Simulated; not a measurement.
Input file for the unnamed code:

Unnamed-code input:
```yaml
crystal:
  lattice:
    - [0.0, 1.945, 1.945]
    - [1.945, 0.0, 1.945]
    - [1.945, 1.945, 0.0]
  atoms:
    - { symbol: Pd, position: [0.0, 0.0, 0.0] }
kpoints:
  mp_grid: { grid: [14, 14, 14] }
basis: { xc_grid: 2 }
hamiltonian:
  xc: pbe
  dispersion: d3bj
  pseudopotentials: { paw: { folder: ./paw }, kind: paw }
scf:
  occupations: { method: gaussian, width: 0.1 }
relax:
  f_tol: 0.02
  max_steps: 150
  cell: {}
output: { eigenvalues: true }
```

Output (shortened):

```
Relaxation: its limit of steps is 150 (relax.max_steps)
Pseudopotentials: kind: paw
Pseudopotential: Pd, paw, valence charge 18
Functional definition: PBE
Crystal: 1 atoms, lattice volume = 14.716 Å³
Basis set: ecut = 420 eV, 283 PW (Γ), exchange–correlation on 40×40×40 points (8 copies of the dense FFT grid, shifted against one another)
Bands: 13, of which v1, the nominal top of the filled ones, is band 9 counted from 1 (8 counted from 0)
Symmetry: 48 space group operations
Space group: Fm-3m (ITA 225), of the structure as read, at distance tolerance 2.5e-5 Å
k-points: 104 of 2744
Initial density: superposition of atomic densities (chi_scale 0.1, normalization cell)
Initial wavefunctions: pseudopotential atomic-orbital guess
Eigensolver: davidson
Functional: x = pbe(κ = 0.804, μ = 0.2195149727645171), c = pbe(β = 0.06672455060314922)
SCF iter   1: F=—  HF=-6974.480299 eV  |F-HF|=—  |Δ(HF+E_count)|=         —  Δρ=1.54e-1  dr2=3.51e0  ethr=3.10e-3  ⟨swp⟩=4.9  Hψ=6811  notcnv=0
all-band conjugate gradients solve this SCF's bands
preconditioner: auto → none
SCF iter   2: F=—  HF=-6973.646035 eV  |F-HF|=—  |Δ(HF+E_count)|=   8.34e-1  Δρ=5.60e-2  dr2=4.07e-1  ethr=3.10e-3  ⟨swp⟩=2.9  Hψ=3503  notcnv=0
SCF iter   3: F=—  HF=-6973.553701 eV  |F-HF|=—  |Δ(HF+E_count)|=   9.23e-2  Δρ=1.15e-2  dr2=9.17e-3  ethr=2.26e-3  ⟨swp⟩=2.3  Hψ=2169  notcnv=0
SCF iter   4: F=—  HF=-6973.558325 eV  |F-HF|=—  |Δ(HF+E_count)|=   4.62e-3  Δρ=1.35e-3  dr2=1.39e-4  ethr=5.09e-5  ⟨swp⟩=2.8  Hψ=2404  notcnv=0
SCF iter   5: F=—  HF=-6973.558459 eV  |F-HF|=—  |Δ(HF+E_count)|=   1.33e-4  Δρ=9.73e-5  dr2=1.26e-6  ethr=7.70e-7  ⟨swp⟩=2.4  Hψ=2321  notcnv=0
SCF iter   6: F=—  HF=-6973.558455 eV  |F-HF|=—  |Δ(HF+E_count)|=   3.76e-6  Δρ=2.14e-5  dr2=6.52e-8  ethr=5.56e-10  ⟨swp⟩=5.1  Hψ=6026  notcnv=0
SCF iter   7: F=-6973.558455 eV  HF=-6973.558455 eV  |F-HF|=1.53e-10  |Δ(HF+E_count)|=   1.34e-8  Δρ=1.42e-6  dr2=2.99e-10  ethr=3.62e-10  ⟨swp⟩=2.0  Hψ=4196  notcnv=0
SCF 1 converged in 7 iterations: F = -6973.558455 eV  dr2 = 2.99e-10
relax step   1: F+E_penalty+E_count = -6973.55845488 eV  Δ(F+E_penalty+E_count) = +0.000e0 eV  max|allowed force component| = 0.000e0 eV/Å  Δτ_max = 0.0000 Å  P = +0.201 GPa  Ω = 14.716 Å³  (7 SCF iters, dr2 threshold 1.00e-7 eV, accepted)
density extrapolation: transplant  |δρ|_rms = 7.109e-2 e/Å³  SAD shift = 3.188e-3 e/Å³
Crystal: 1 atoms, lattice volume = 14.742 Å³
Initial density: handed on by an earlier stage of this run
Initial wavefunctions: those handed on with the density
iter 1 solved again at ethr=1.91e-8 eV; its pass at ethr=3.10e-3 eV (dr2=3.44e-6 eV) is discarded
SCF iter   1: F=—  HF=-6973.558451 eV  |F-HF|=—  |Δ(HF+E_count)|=         —  Δρ=1.79e-4  dr2=4.33e-6  ethr=1.91e-8  ⟨swp⟩=2.2  Hψ=8600  notcnv=0
preconditioner: auto → none
SCF iter   2: F=—  HF=-6973.558450 eV  |F-HF|=—  |Δ(HF+E_count)|=   1.33e-6  Δρ=1.10e-4  dr2=8.48e-7  ethr=1.91e-8  ⟨swp⟩=2.0  Hψ=1873  notcnv=0
SCF iter   3: F=—  HF=-6973.558450 eV  |F-HF|=—  |Δ(HF+E_count)|=   2.02e-7  Δρ=4.12e-5  dr2=1.33e-7  ethr=4.71e-9  ⟨swp⟩=2.4  Hψ=2102  notcnv=0
SCF iter   4: F=-6973.558450 eV  HF=-6973.558450 eV  |F-HF|=1.55e-10  |Δ(HF+E_count)|=   4.00e-9  Δρ=9.80e-6  dr2=6.80e-9  ethr=5.56e-10  ⟨swp⟩=3.0  Hψ=3672  notcnv=0
SCF 2 converged in 4 iterations: F = -6973.558450 eV  dr2 = 6.80e-9
relax step   2: F+E_penalty+E_count = -6973.55844984 eV  Δ(F+E_penalty+E_count) = +5.048e-6 eV  max|allowed force component| = 0.000e0 eV/Å  Δτ_max = 0.0000 Å  P = -0.139 GPa  Ω = 14.742 Å³  energy of the carried Pulay correction = -1.002e-5 eV  (4 SCF iters, dr2 threshold 1.00e-7 eV, accepted)
density extrapolation: transplant  |δρ|_rms = 7.098e-2 e/Å³  SAD shift = 1.305e-3 e/Å³
Crystal: 1 atoms, lattice volume = 14.731 Å³
iter 1 solved again at ethr=2.72e-9 eV; its pass at ethr=3.10e-3 eV (dr2=4.90e-7 eV) is discarded
SCF iter   1: F=—  HF=-6973.558459 eV  |F-HF|=—  |Δ(HF+E_count)|=         —  Δρ=6.67e-5  dr2=6.28e-7  ethr=2.72e-9  ⟨swp⟩=2.1  Hψ=8609  notcnv=0
preconditioner: auto → none
SCF iter   2: F=—  HF=-6973.558459 eV  |F-HF|=—  |Δ(HF+E_count)|=   8.13e-7  Δρ=4.09e-5  dr2=1.25e-7  ethr=2.72e-9  ⟨swp⟩=2.0  Hψ=1880  notcnv=0
SCF iter   3: F=-6973.558459 eV  HF=-6973.558459 eV  |F-HF|=2.52e-9  |Δ(HF+E_count)|=   3.28e-8  Δρ=1.46e-5  dr2=1.61e-8  ethr=2.68e-10  ⟨swp⟩=4.0  Hψ=4200  notcnv=0
SCF 3 converged in 3 iterations: F = -6973.558459 eV  dr2 = 1.61e-8
relax step   3: F+E_penalty+E_count = -6973.55845857 eV  Δ(F+E_penalty+E_count) = -8.733e-6 eV  max|allowed force component| = 0.000e0 eV/Å  Δτ_max = 0.0000 Å  P = +0.000 GPa  Ω = 14.731 Å³  energy of the carried Pulay correction = -5.919e-6 eV  (3 SCF iters, dr2 threshold 4.83e-8 eV, accepted)
Crystal: 1 atoms, lattice volume = 14.731 Å³
Initial wavefunctions: pseudopotential atomic-orbital guess (no wavefunctions were taken with the density)
iter 1 solved again at ethr=1.72e-8 eV; its pass at ethr=3.10e-3 eV (dr2=3.10e-6 eV) is discarded
SCF iter   1: F=—  HF=-6973.558464 eV  |F-HF|=—  |Δ(HF+E_count)|=         —  Δρ=1.40e-5  dr2=1.54e-8  ethr=1.72e-8  ⟨swp⟩=3.0  Hψ=10707  notcnv=0
preconditioner: auto → none
SCF iter   2: F=—  HF=-6973.558462 eV  |F-HF|=—  |Δ(HF+E_count)|=   2.43e-6  Δρ=7.51e-6  dr2=2.89e-9  ethr=8.53e-11  ⟨swp⟩=1.5  Hψ=1543  notcnv=0
SCF iter   3: F=—  HF=-6973.558462 eV  |F-HF|=—  |Δ(HF+E_count)|=  5.43e-10  Δρ=3.31e-6  dr2=1.65e-9  ethr=1.61e-11  ⟨swp⟩=2.0  Hψ=2297  notcnv=0
SCF iter   4: F=-6973.558462 eV  HF=-6973.558462 eV  |F-HF|=2.73e-12  |Δ(HF+E_count)|=  3.50e-10  Δρ=3.11e-7  dr2=3.36e-12  ethr=1.00e-12  ⟨swp⟩=3.9  Hψ=5836  notcnv=0
SCF 4 converged in 4 iterations: F = -6973.558462 eV  dr2 = 3.36e-12
relax step   4: F+E_penalty+E_count = -6973.55846168 eV  Δ(F+E_penalty+E_count) = -3.114e-6 eV  max|allowed force component| = 0.000e0 eV/Å  Δτ_max = 0.0000 Å  P = -0.001 GPa  Ω = 14.731 Å³  stress off target by 6.04e-4 GPa  SCF on the basis re-selected at this cell (its energy is not comparable with the rows above)  (4 SCF iters)
basis re-selected at this cell: Δ(F+E_penalty+E_count) = -3.114e-6 eV, ΔP = -0.001 GPa vs the last step
SCF converged after 4 iterations
Stability not checked (too_few_readings)
Free energy (F): -6973.558462 eV
Harris-Foulkes:  -6973.558462 eV  (|F-HF|=2.73e-12)
Internal energy: -6973.543236 eV  (E = F + TS)
E sigma→0 (E₀):  -6973.550849 eV
Entropy (-TS):   -0.015226 eV (-15.226 meV/atom)
Fermi energy:    19.668630 eV
--- Per-component energies (eV) ---
  E_band       = -139.154314
  E_kinetic    = 448.855744
  E_local      = -1832.047910  (includes V_loc(G=0)·N_el)
  E_nonlocal   = 370.601707
  E_hartree    = 737.683758
  E_xc         = -138.722079
  E_vxc        = -175.464865  (∫ρ·V_xc dr)
  E_paw        = -3810.767907  (= ΣΔE_a)
  E_vpaw       = -426.466697  (= ΣTr[D̂ρ^β])
  E_aug_tail   = 0.000242  (compensation charges beyond the density's cutoff)
  E_ewald      = -2748.477635
  E_disp       = -0.669155  (pairwise vdW)
  E_smearing   = -0.015226  (= −TS)
  E_closure    = 0.000000  (closes the sum)
  Σ components = -6973.558462   (vs F -6973.558462, Δ=0.00e0)
  [band-id]    e_kinetic+e_local+e_nonlocal+2·e_hartree+e_vxc+e_vpaw+e_augmentation_tail = -139.154264   (vs E_band -139.154314, Δ=4.92e-5)
--- Forces (eV/Å), atoms counted from 1 ---
  atom   1  Pd     0.00000000     0.00000000     0.00000000
  max |Σ_I F_I| component: 0.0 eV/Å
--- Stress (GPa, compression-positive) ---
       -0.000604       0.000000       0.000000
        0.000000      -0.000604       0.000000
        0.000000       0.000000      -0.000604
  P = ⅓ Tr σ = -0.0006 GPa (-0.006 kbar)
  The stress holds the Pulay correction. Without it, at fixed plane waves, as pw.x and ABINIT print it: P = -0.0622 GPa
  The stress includes an estimate of the error left by incomplete SCF convergence (largest component -0.0001 GPa).
--- Band table (eV; the first three rows and the last of 104) ---
  k-point 0: bands = ["-64.4652", "-29.9614", "-29.9614", "-29.9614", "12.5122", "16.8195", "16.8195", "16.8195", "18.4365", "18.4365", "36.6854", "41.4017", "41.4017"]
  k-point 1: bands = ["-64.4625", "-29.9823", "-29.9643", "-29.9643", "12.6971", "16.7546", "16.8834", "16.8834", "18.4064", "18.4064", "36.8778", "40.2953", "41.6167"]
  k-point 2: bands = ["-64.4549", "-30.0405", "-29.9726", "-29.9726", "13.2149", "16.6173", "17.0313", "17.0313", "18.3650", "18.3650", "37.1267", "38.3591", "42.2078"]
  k-point 103: bands = ["-64.3923", "-30.2617", "-30.2090", "-30.1193", "15.2511", "15.8243", "16.7842", "18.4258", "19.9642", "27.6109", "29.5181", "30.0965", "31.3231"]
  band table: 13 of 13 bands, residual norms ≤ 1.0e-3 eV
--- Relaxed structure (3 steps of the walk, 3 accepted, 1 SCFs on fresh bases) ---
  F+E_penalty+E_count = -6973.55846168 eV   max|allowed force component| = 0.000e0 eV/Å   (the final SCF, on the basis selected at the relaxed cell)
to start a new deck from the relaxed geometry:
  cell:  # Å, volume = 14.7314 Å³
    - [0.0, 1.9456776344183913, 1.9456776344183913]
    - [1.9456776344183913, 0.0, 1.9456776344183913]
    - [1.9456776344183913, 1.9456776344183913, 0.0]
  atoms:
    - { symbol: Pd, position: [0.0, 0.0, 0.0] }
```

Cost: roughly 6 core-seconds on shared cores.

Symmetry was held in the PBE+D3(BJ) relaxation. The run is not spin-polarised. The pairwise dispersion correction was not fitted to metals. Spin–orbit coupling is left out wherever it is not named.

Potentials: the earlier of the program's two PAW sets.

The unnamed code is a plane-wave DFT program.
